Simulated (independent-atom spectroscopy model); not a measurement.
**X-ray reflectivity of LiF / SiC**

Simulated: specular X-ray reflectivity by Parratt recursion with Névot-Croce roughness and Henke factors; no beam divergence or background; θ is the grazing angle of incidence, not 2θ. Photon energy 8047.8 eV; layers from the top.

```csv
layer,density (g/cm³),thickness (nm),roughness of its top (nm)
LiF,2.34,46.5,0.87
SiC,3.21,substrate,0.69
```

(θ (°), log₁₀ R): (0.070, 0.00), (0.090, 0.00), (0.110, 0.00), (0.130, 0.00), (0.150, 0.00), (0.170, -0.01), (0.190, -0.01), (0.210, -0.02), (0.230, -0.22), (0.250, -0.09), (0.270, -0.75), (0.290, -0.85), (0.310, -1.76), (0.330, -2.00), (0.350, -1.48), (0.370, -1.72), (0.390, -2.80), (0.410, -2.36), (0.430, -2.00), (0.450, -2.19), (0.470, -3.03), (0.490, -2.93), (0.510, -2.44), (0.530, -2.50), (0.550, -3.07), (0.570, -3.66), (0.590, -2.91), (0.610, -2.79), (0.630, -3.11), (0.650, -4.06), (0.670, -3.48), (0.690, -3.12), (0.710, -3.22), (0.730, -3.81), (0.750, -4.30), (0.770, -3.55), (0.790, -3.42), (0.810, -3.70), (0.830, -4.63), (0.850, -4.18)

The reflectivity stays below one half from 0.27° on. Away from its ends the grid shows 8 minima deeper than 0.02 in log₁₀ R, and log₁₀ R is -4.2 at 0.85°.
